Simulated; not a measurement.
Data:

Si:
```cif
data_Si4
_chemical_formula_sum 'Si4'
_space_group_name_H-M_alt 'P63/mmc'
_space_group_IT_number 194
_space_group_name_Hall '-P 6c 2c'
_cell_length_a 3.82536
_cell_length_b 3.82536
_cell_length_c 6.32383
_cell_angle_alpha 90.000
_cell_angle_beta 90.000
_cell_angle_gamma 120.000
loop_
_atom_site_label
_atom_site_type_symbol
_atom_site_symmetry_multiplicity
_atom_site_Wyckoff_symbol
_atom_site_fract_x
_atom_site_fract_y
_atom_site_fract_z
_atom_site_occupancy
Si1 Si 4 f 0.33333 0.66667 0.06298 1
```

This is the PBEsol-relaxed structure.

Problem. All from the unnamed program at the PBEsol level (PAW), unless another level is named. Estimate the smallest direct gap on the standard path.

Solution. 0.96 eV.

Problem. What about the band gap?

Solution. 0.29 eV (indirect).

Problem. And the conduction-band minimum?

Solution. at M (3 equivalent valleys).

Problem. Predict the valence-band maximum.

Solution. at Γ.

Space group P6_3/mmc. The first step of the workflow began from a Materials Project structure, measured or hypothetical; the Crystallography Open Database copy checked does not list it. It is not the phase usual at ambient conditions (space group No. 227). The PBEsol relaxation kept the symmetry of its start; whether a distortion lowers the energy is not shown.

Potentials: the later of the program's two PAW sets.
